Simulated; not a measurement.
**Notes on Na$_{2}$C$_{4}$S**

```
CELL_PARAMETERS angstrom
-2.99921 0.00000 4.99770
2.99921 0.00000 4.99770
2.99921 6.19119 0.00000
ATOMIC_POSITIONS crystal
S 0.12500 0.12500 0.25000
S 0.87500 0.87500 0.75000
C 0.30360 0.13860 0.10180
C 0.13860 0.30360 0.39820
C 0.25960 0.79820 0.39820
C 0.79820 0.25960 0.10180
C 0.69640 0.86140 0.89820
C 0.86140 0.69640 0.60180
C 0.74040 0.20180 0.60180
C 0.20180 0.74040 0.89820
Na 0.44100 0.44100 0.25000
Na 0.80900 0.80900 0.25000
Na 0.55900 0.55900 0.75000
Na 0.19100 0.19100 0.75000
```

The numbers come from plane-wave PAW DFT: r2SCAN, no spin polarisation, 500 eV, 6×6×6 Γ-centred k points, fermi-dirac occupations (width 0.1 eV). Nothing was relaxed.

**Forces.** The largest is on C3 (and as large on other atoms): 0.64 eV/Å, components (0.46, 0.44, -0.06). It makes 31° with the line to a nearest neighbour, S1 at 1.63 Å, pointing towards it.
**Formation energy.** 2.21 eV an atom against the elements' usual phases (free molecules for gases, crystals otherwise, with no correction for O₂ or N₂), so at this geometry it isn't bound against them. Relaxing would lower it.
**Stress.** The pressure is 10.8 GPa (compression positive), so with the atoms held at these fractions the cell would first expand. The principal stresses 7.1, 11.6, 13.8 GPa differ, so its shape would change too.
**Electronic structure.** It is a metal, with about 6.1 states/eV a cell as the mean within 0.25 eV of the Fermi level, mostly C p (92 %).

Origin: a known structure type with other elements, at an estimated volume, so it need not be a known compound. Caveats: many states at the Fermi level without spin polarisation, so a magnetic state may lie lower.

The run behind this (14 atoms in its input) needed 6.9 min of wall time on one thread (processor not recorded). The program was a development build.
